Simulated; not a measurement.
An input:

Input:
```yaml
crystal:
  lattice:
    - [4.0882023017, 0.0, 0.0]
    - [-2.0441011508, 3.5404870491, 0.0]
    - [0.0, 0.0, 5.3941693434]
  atoms:
    - { symbol: Te, position: [0.6666666667, 0.3333333333, 0.747365423] }
    - { symbol: Te, position: [0.3333333333, 0.6666666667, 0.252634577] }
    - { symbol: Pt, position: [0.0, 0.0, 0.0] }
kpoints:
  mp_grid: { grid: [12, 12, 8] }
  band_path:
    path:
      - [[0.0, 0.0, 0.0], [0.5, 0.0, 0.0], [0.3333333333, 0.3333333333, 0.0], [0.0, 0.0, 0.0], [0.0, 0.0, 0.5], [0.5, 0.0, 0.5], [0.3333333333, 0.3333333333, 0.5], [0.0, 0.0, 0.5]]  # Γ-M-K-Γ-A-L-H-A
      - [[0.5, 0.0, 0.5], [0.5, 0.0, 0.0]]  # L-M
      - [[0.3333333333, 0.3333333333, 0.5], [0.3333333333, 0.3333333333, 0.0]]  # H-K
    npoints: 12
basis: { xc_grid: 2 }
hamiltonian:
  xc: pbe
  pseudopotentials: { kind: paw }
scf:
  n_extra_bands: 8
  convergence: { dr2_threshold: 0.0000000001 }
  occupations: { method: gaussian, width: 0.05 }
checkpoint: { write: metal.run }
output:
  forces: true
  stress: true
  eigenvalues: true
  cutoff_correction: 700 eV
  dos:
    e_range: [-15.0, 12.0]
    de: 0.05
    nscf_kmesh: { grid: [18, 18, 12] }
    projected: { site_lists: { cell: [Pt, Te] } }
```

**Question.** How many symmetry operations and irreducible k-points will the run report?

**Answer.** 12 operations, 131 of 1152 k-points.

**Question.** With a cutoff of 420 eV, how many plane waves at Γ?

**Answer.** 1555.

It took around 60 core-seconds (rough) on shared server cores.

Space group P-3m1. Symmetry was held in the PBE relaxation. The run is not spin-polarised. A crystal of weakly bound layers computed without a dispersion correction: the cell and the soft elastic constants depend strongly on that. Spin–orbit coupling is left out wherever it is not named.

Potentials: the later of the program's two PAW sets.

The program is a plane-wave DFT code.
